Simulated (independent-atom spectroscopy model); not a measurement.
**X-ray fluorescence of Nd₂Sn₂O₇**

Material: Nd₂Sn₂O₇, density 7.078 g/cm³ (from a DFT-relaxed cell). Calculated with the Sherman equation for a thick sample under monochromatic light: primary fluorescence only, ideal detector. Only a fixed set of main lines is modelled (Kα, Kβ; from Sc Lℓ, Lη, Lα, Lβ1-4,6,15, Lγ1-3; from Gd Mα and Mβ, which are rough), and Siegbahn partners within 80 eV are merged at their weighted mean. Lines under 1 keV or 0.3 % are left out.

Input settings:

```yaml
task: "xrf"
elements: ["Nd", "Sn", "O"]
counts: [2, 2, 7]
density: 7.078   # g/cm^3
photon_energy: 30.0   # keV
incidence_angle: 60   # deg
take_off_angle: 40   # deg
```

Conditions: 30 keV photons, incidence 60°, take-off 40° from the surface.

```
energy (keV)  assignment  relative intensity  depth (μm)
       3.443    Sn Lα1,2                0.46         1.6
      25.044      Sn Kα2                52.9          31
      25.271      Sn Kα1               100.0          31
      28.471    Sn Kβ1,3                32.1          36
      29.111      Sn Kβ2                 6.2          37
```

The depth is the 1/e sampling depth of each line in this geometry.

No peak is listed for Nd, O: its lines are not excited, lie outside the range or fall under the cut.
